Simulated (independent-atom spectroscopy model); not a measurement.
k-ratios are calculated against notional pure-element standards by Monte Carlo with 8000 tracks; absorption is included, secondary fluorescence is not, and H to Be give no line.

Q: At 20 keV and take-off angle 40° a compound of density 3.769 g/cm³ gives the k-ratios Cs Lα 0.299, Na Kα 0.0110, Sc Kα 0.0544, Br Lα 0.397. It holds only these elements. What is its simplest formula?

A: The composition follows by iterating the matrix correction: Cs₂NaScBr₆, with mass fractions Cs 32.7 %, Na 2.8 %, Sc 5.5 %, Br 59.0 %. The matrix corrections, mass fraction over k-ratio, are Cs 1.09, Na 2.57, Sc 1.02, Br 1.49; the escaping fractions of the generated X-rays are Cs 0.85, Na 0.24, Sc 0.83, Br 0.43.

Run: 1.1 s of CPU time on 1 thread of Intel(R) Xeon(R) Processor @ 2.60GHz (shared host), peak memory 0.87 GiB. The time includes the standards where they had not yet been cached.
